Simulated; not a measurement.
A scan (energy against volume; even scaling of the relaxed cell, symmetry kept) gave these values. Computed with r2SCAN (plane waves to 500 eV, PAW, scalar-relativistic).

- Bulk modulus at fixed cell shape B₀ (third-order Birch-Murnaghan fit): 105 GPa
- Pressure derivative B₀′ (fit): 4.4
- Equilibrium volume of the fit: 10.85 Å³/atom

Problem. Of these crystals, all scanned alike, which one is it?
A) MgF₂ (rutile)
B) TiO₂ (space group Pbcn)
C) Sr₂ZnMoO₆ (space group I4/m)
D) CdGeAs₂ (chalcopyrite)

Solution. A, MgF₂ (rutile). The others have, for the bulk modulus at fixed cell shape: TiO2 229 GPa, Sr2ZnMoO6 149 GPa, CdGeAs2 61.3 GPa

All were relaxed with their symmetry unable to fall. Relaxed CdGeAs2 has the space group of a phase filed in the COD or a table of measured cells, and wasn't matched to it further. Sr2ZnMoO6 is run without spin polarisation. The relaxation of MgF2 began in Pnnm and ended in this group. TiO2 is run without spin polarisation. With the shape held, the modulus is that of even scaling; a crystal free to change shape is softer.

(Under strain, the slope of the energy per volume gives the stress and its curvature an elastic modulus.)
